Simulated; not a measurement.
## A run on CdSe with an Se vacancy

```yaml
crystal:
  lattice:
    - [8.6, 0.0, 0.0]
    - [-4.3, 7.4478184726, 0.0]
    - [0.0, 0.0, 14.04]
  atoms:
    - { symbol: Cd, position: [0.1666666666, 0.3333333334, 0.0] }
    - { symbol: Cd, position: [0.1666666666, 0.3333333334, 0.5] }
    - { symbol: Cd, position: [0.1666666666, 0.8333333334, 0.0] }
    - { symbol: Cd, position: [0.1666666666, 0.8333333334, 0.5] }
    - { symbol: Cd, position: [0.6666666666, 0.3333333334, 0.0] }
    - { symbol: Cd, position: [0.6666666666, 0.3333333334, 0.5] }
    - { symbol: Cd, position: [0.6666666666, 0.8333333334, 0.0] }
    - { symbol: Cd, position: [0.6666666666, 0.8333333334, 0.5] }
    - { symbol: Cd, position: [0.3333333334, 0.1666666666, 0.25] }
    - { symbol: Cd, position: [0.3333333334, 0.1666666666, 0.75] }
    - { symbol: Cd, position: [0.3333333334, 0.6666666666, 0.25] }
    - { symbol: Cd, position: [0.3333333334, 0.6666666666, 0.75] }
    - { symbol: Cd, position: [0.8333333334, 0.1666666666, 0.25] }
    - { symbol: Cd, position: [0.8333333334, 0.1666666666, 0.75] }
    - { symbol: Cd, position: [0.8333333334, 0.6666666666, 0.25] }
    - { symbol: Cd, position: [0.8333333334, 0.6666666666, 0.75] }
    - { symbol: Se, position: [0.1666666666, 0.3333333334, 0.6925] }
    - { symbol: Se, position: [0.1666666666, 0.8333333334, 0.1925] }
    - { symbol: Se, position: [0.1666666666, 0.8333333334, 0.6925] }
    - { symbol: Se, position: [0.6666666666, 0.3333333334, 0.1925] }
    - { symbol: Se, position: [0.6666666666, 0.3333333334, 0.6925] }
    - { symbol: Se, position: [0.6666666666, 0.8333333334, 0.1925] }
    - { symbol: Se, position: [0.6666666666, 0.8333333334, 0.6925] }
    - { symbol: Se, position: [0.3333333334, 0.1666666666, 0.4425] }
    - { symbol: Se, position: [0.3333333334, 0.1666666666, 0.9425] }
    - { symbol: Se, position: [0.3333333334, 0.6666666666, 0.4425] }
    - { symbol: Se, position: [0.3333333334, 0.6666666666, 0.9425] }
    - { symbol: Se, position: [0.8333333334, 0.1666666666, 0.4425] }
    - { symbol: Se, position: [0.8333333334, 0.1666666666, 0.9425] }
    - { symbol: Se, position: [0.8333333334, 0.6666666666, 0.4425] }
    - { symbol: Se, position: [0.8333333334, 0.6666666666, 0.9425] }
total_charge: 2
kpoints:
  mp_grid: { grid: [3, 3, 2] }
scf:
  occupations: { method: fermi_dirac, width: 0.01 }
  max_iter: 3
hamiltonian:
  xc: pbe
  pseudopotentials: { kind: paw }
output:
  forces: true
  stress: true
  populations: true
  efg: { contact_densities: true }
```

```sh
dft run input.yaml --threads 4 --pin off --max-ram 8192MiB --backend cpu --events-out ev --progress --plain --runs-dir out
```

Question: Does this calculation finish, and if not, why?

Answer: No converged result was reached. The input holds a cap of too few SCF iterations. The program says:

```
Error: did not converge after 3 iterations: dr2 = 5.89e-2 (threshold 1.00e-7), under the density mixer `msr1`, which `scf.mixing.algorithm: auto` chose by the deck's other keys (type `scf.mixing.algorithm: msr1` to keep it); raise `scf.max_iter`, which need not help a stalled SCF, or adjust the mixing (`scf.mixing`) or, under a smearing, its width (`scf.occupations.width`, in either direction: another width is another result) …
```

```
SCF iter   1: F=—  HF=-214140.802658 eV  |F-HF|=—  |Δ(HF+E_count)|=         —  Δρ=1.75e-2  dr2=4.53e0  ethr=1.77e-3  ⟨swp⟩=6.5  Hψ=18460  notcnv=0
preconditioner: auto → LDOS  [insulator: Δε(μ)=0.040 eV  Ē_g=12.031 eV  σ=0.010 eV  W_gap=0.75  n_scr=244 (ndim 8)  ℏωp=20.7 eV  f_vac=0.209  D(μ)=3.41/eV (n_scr^D=2)  ε∞_Penn≈4.0  β→1.0]
SCF iter   2: F=—  HF=-214140.648247 eV  |F-HF|=—  |Δ(HF+E_count)|=   1.54e-1  Δρ=2.23e-2  dr2=3.51e0  ethr=8.11e-4  ⟨swp⟩=7.5  Hψ=14073  notcnv=0
SCF iter   3: F=—  HF=-214139.404968 eV  |F-HF|=—  |Δ(HF+E_count)|=    1.24e0  Δρ=1.86e-3  dr2=5.89e-2  ethr=6.30e-4  ⟨swp⟩=6.3  Hψ=13193  notcnv=0
```

Against a sound input the change was `scf.max_iter`: not typed → 3.

With the sound settings the run converges and gives V_zz (10²¹ V/m²) Cd1 21.0 (η 0.00), Cd2 2.26 (η 0.00), Cd3 4.04 (η 0.18), Cd4 2.23 (η 0.51), Cd9 18.66 (η 0.09), Cd10 4.59 (η 0.04), among others; a site carries the number of its first atom in the input. The run isn't spin-polarised, and a state with spin may lie lower. The defect repeats with the cell of 31 atoms, so it feels its images: sites between two images don't show the values beside a lone defect, and zeros or small values of η there can come from the images' arrangement. Cd and Se carry a gradient in the pure host already, so the values there aren't the defect's effect alone. A uniform background compensates the cell's charge. The defect cell has no gap above 0.1 eV on its mesh, so the values can hang on the smearing and the k-mesh. Without spin–orbit coupling (the program notes it for Cd) the gradients can shift by some per cent, and by up to a factor of two, as the program warns. The neighbours have not yet relaxed around the defect (largest force 0.90 eV/Å), so a real crystal will differ.

Timing: of two timed runs behind this (inputs of 31 atoms; 1 unconverged or failed), the shorter lasted 1.7 min of wall time and the longer 2.1 min, on 4 threads of Arm Neoverse V1. The machines were shared, and the program was a development build.
